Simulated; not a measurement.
A run. Input:

Input:
```yaml
crystal:
  lattice:
    - [2.9465163332, 0.0, 0.0]
    - [0.0, 2.9465163332, 0.0]
    - [0.0, 0.0, 4.5584210742]
  atoms:
    - { symbol: Ti, position: [0.5, 0.0, 0.5] }
    - { symbol: Ti, position: [0.0, 0.5, 0.0] }
    - { symbol: H, position: [0.0, 0.0, 0.25] }
    - { symbol: H, position: [0.0, 0.0, 0.75] }
kpoints:
  mp_grid: { grid: [14, 14, 9] }
  band_path:
    path:
      - [[0.0, 0.0, 0.0], [0.0, 0.5, 0.0], [0.5, 0.5, 0.0], [0.0, 0.0, 0.0], [0.0, 0.0, 0.5], [0.0, 0.5, 0.5], [0.5, 0.5, 0.5], [0.0, 0.0, 0.5]]  # Γ-X-M-Γ-Z-R-A-Z
      - [[0.0, 0.5, 0.0], [0.0, 0.5, 0.5]]  # X-R
      - [[0.5, 0.5, 0.0], [0.5, 0.5, 0.5]]  # M-A
    npoints: 12
hamiltonian:
  xc: r2scan
  pseudopotentials: { kind: paw }
scf:
  n_extra_bands: 8
  convergence: { dr2_threshold: 0.0000000001 }
  occupations: { method: gaussian, width: 0.05 }
checkpoint: { write: metal.run }
output:
  forces: true
  stress: true
  eigenvalues: true
  cutoff_correction: 700 eV
  dos:
    e_range: [-15.0, 12.0]
    de: 0.05
    nscf_kmesh: { grid: [21, 21, 14] }
    projected: { site_lists: { cell: [H, Ti] } }
```

Output (shortened):

```
Pseudopotential: Ti, paw, valence charge 12
Pseudopotential: H, paw, valence charge 1
Functional definition: r2SCAN
Crystal: 4 atoms, lattice volume = 39.576 Å³
Basis set: ecut = 500 eV, 1025 PW (Γ), exchange–correlation on 96×96×144 points (64 copies of the dense FFT grid, shifted against one another)
Bands: 21, of which v1, the nominal top of the filled ones, is band 13 counted from 1 (12 counted from 0)
Symmetry: 16 space group operations
Space group: P42/mmc (ITA 131), of the structure as read, at distance tolerance 3.4e-5 Å
k-points: 180 of 1764
SCF iter   1: F=—  HF=-5042.333679 eV  |F-HF|=—  |Δ(HF+E_count)|=         —  Δρ=2.12e-2  dr2=1.68e-1  dr2_τ=3.71e-2  ethr=1.77e-3  ⟨swp⟩=4.4  Hψ=15034  notcnv=0
preconditioner: auto → Kerker (q_TF=auto, 2.544 Å⁻¹)
SCF iter   2: F=—  HF=-5042.346034 eV  |F-HF|=—  |Δ(HF+E_count)|=   1.24e-2  Δρ=7.65e-3  dr2=2.08e-2  dr2_τ=1.40e-3  ethr=6.46e-4  ⟨swp⟩=3.0  Hψ=8417  notcnv=0  defer=215
SCF iter   3: F=—  HF=-5042.344661 eV  |F-HF|=—  |Δ(HF+E_count)|=   1.37e-3  Δρ=2.77e-3  dr2=2.17e-3  dr2_τ=1.82e-4  ethr=8.00e-5  ⟨swp⟩=2.1  Hψ=5672  notcnv=0  defer=215
SCF iter   4: F=—  HF=-5042.345756 eV  |F-HF|=—  |Δ(HF+E_count)|=   1.10e-3  Δρ=6.33e-4  dr2=1.34e-4  dr2_τ=5.30e-6  ethr=8.34e-6  ⟨swp⟩=2.9  Hψ=6710  notcnv=0  defer=215
SCF iter   5: F=—  HF=-5042.345809 eV  |F-HF|=—  |Δ(HF+E_count)|=   5.26e-5  Δρ=1.30e-4  dr2=6.02e-6  dr2_τ=2.84e-7  ethr=5.16e-7  ⟨swp⟩=2.4  Hψ=4859  notcnv=0  defer=215
SCF iter   6: F=—  HF=-5042.345814 eV  |F-HF|=—  |Δ(HF+E_count)|=   4.50e-6  Δρ=4.80e-5  dr2=4.86e-7  dr2_τ=2.67e-8  ethr=2.32e-8  ⟨swp⟩=2.3  Hψ=4689  notcnv=0  defer=215
SCF iter   7: F=—  HF=-5042.345811 eV  |F-HF|=—  |Δ(HF+E_count)|=   2.58e-6  Δρ=1.09e-5  dr2=3.27e-8  dr2_τ=1.20e-9  ethr=1.87e-9  ⟨swp⟩=2.1  Hψ=4655  notcnv=0  defer=215
SCF iter   8: F=—  HF=-5042.345811 eV  |F-HF|=—  |Δ(HF+E_count)|=   1.41e-8  Δρ=2.14e-6  dr2=1.39e-9  dr2_τ=2.06e-11  ethr=1.26e-10  ⟨swp⟩=2.5  Hψ=5038  notcnv=0  defer=215
SCF iter   9: F=-5042.345811 eV  HF=-5042.345811 eV  |F-HF|=1.09e-11  |Δ(HF+E_count)|=  4.63e-10  Δρ=3.86e-7  dr2=4.95e-11  dr2_τ=2.20e-12  ethr=1.00e-12  ⟨swp⟩=8.8  Hψ=13132  notcnv=0
SCF 1 converged in 9 iterations: F = -5042.345811 eV  dr2 = 4.95e-11
NSCF: frozen V_eff on 111 k-points
NSCF: frozen V_eff on 528 k-points
SCF converged after 9 iterations
Free energy (F): -5042.345811 eV
Harris-Foulkes:  -5042.345811 eV  (|F-HF|=1.09e-11)
Internal energy: -5042.344018 eV  (E = F + TS)
E sigma→0 (E₀):  -5042.344914 eV
Entropy (-TS):   -0.001793 eV (-0.448 meV/atom)
Estimated correction to a cutoff of 700 eV: -0.006425 eV
Fermi energy:    12.166629 eV
--- Per-component energies (eV) ---
  E_band       = -369.326754
  E_kinetic    = 574.977955
  E_local      = -1713.217836  (includes V_loc(G=0)·N_el)
  E_nonlocal   = 16.357861
  E_hartree    = 693.688115
  E_xc         = -205.894336
  E_vxc        = -293.689936  (∫ρ·V_xc dr)
  E_paw        = -2114.056969  (= ΣΔE_a)
  E_vpaw       = -360.658968  (= ΣTr[D̂ρ^β])
  E_aug_tail   = -0.000736  (compensation charges beyond the density's cutoff)
  E_vtau       = 19.528412  (kinetic-family band-sum trace: ∫τ·v_τ [+ j·A + Jᵃ·Aᵃ] dr)
  E_ewald      = -2293.691157
  E_core_change = -0.506914  (= ΣΔE_core)
  E_smearing   = -0.001793  (= −TS)
  E_closure    = 0.000000  (closes the sum)
  Σ components = -5042.345811   (vs F -5042.345811, Δ=0.00e0)
  [band-id]    e_kinetic+e_local+e_nonlocal+2·e_hartree+e_vxc+e_vpaw+e_augmentation_tail+e_vtau = -369.327019   (vs E_band -369.326754, Δ=-2.65e-4)
--- Forces (eV/Å), atoms counted from 1 ---
  atom   1  Ti     0.00000000     0.00000000     0.00000000
  atom   2  Ti     0.00000000     0.00000000     0.00000000
  atom   3  H      0.00000000     0.00000000     0.00000000
  atom   4  H      0.00000000     0.00000000     0.00000000
  max |Σ_I F_I| component: 8.67e-19 eV/Å
--- Stress (GPa, compression-positive) ---
        0.000338       0.000000       0.000000
        0.000000       0.000338       0.000000
        0.000000       0.000000       0.002920
  P = ⅓ Tr σ = 0.0012 GPa (0.012 kbar)
--- Band table (eV; the first three rows and the last of 180) ---
  k-point 0: bands = ["-47.2112", "-47.1234", "-22.6072", "-22.2679", "-22.2679", "-22.1439", "-22.1178", "-22.1178", "2.3828", "7.8444", "9.3374", "9.5724", "12.2332", "12.8607", "12.8607", "13.9150", "14.7511", "15.3989", "15.4193", "15.4193", "20.2573"]
  k-point 1: bands = ["-47.2086", "-47.1260", "-22.5939", "-22.2648", "-22.2648", "-22.1586", "-22.1209", "-22.1209", "2.4853", "7.3856", "9.6393", "9.7142", "12.1789", "12.9133", "12.9133", "13.8150", "14.7697", "15.2988", "15.2988", "15.3783", "19.9398"]
  k-point 2: bands = ["-47.2010", "-47.1337", "-22.5554", "-22.2562", "-22.2562", "-22.2008", "-22.1296", "-22.1296", "2.7883", "6.5278", "9.8354", "10.3461", "12.0077", "13.0691", "13.0691", "13.5261", "14.8233", "14.9820", "14.9820", "15.3193", "19.8025"]
  k-point 179: bands = ["-47.0927", "-47.0927", "-22.5962", "-22.5468", "-22.4459", "-22.4099", "-22.2851", "-22.2851", "6.2211", "6.5027", "10.2810", "10.2810", "11.5155", "12.0409", "13.8050", "13.8050", "15.6496", "15.6496", "16.6175", "17.3806", "19.1194"]…
```

Cost: very roughly 29 core-seconds on shared cores.

Space group P4_2/mmc. The workflow started from a Materials Project entry (that database holds measured and hypothetical structures alike); the Crystallography Open Database copy checked does not list it. Whether it is the stable phase at ambient conditions was not checked. The cell was relaxed with r²SCAN under the symmetry of its start; whether a distortion lowers the energy is not shown. The run is not spin-polarised.

Potentials: the later of the program's two PAW sets.

The program is a plane-wave DFT code.
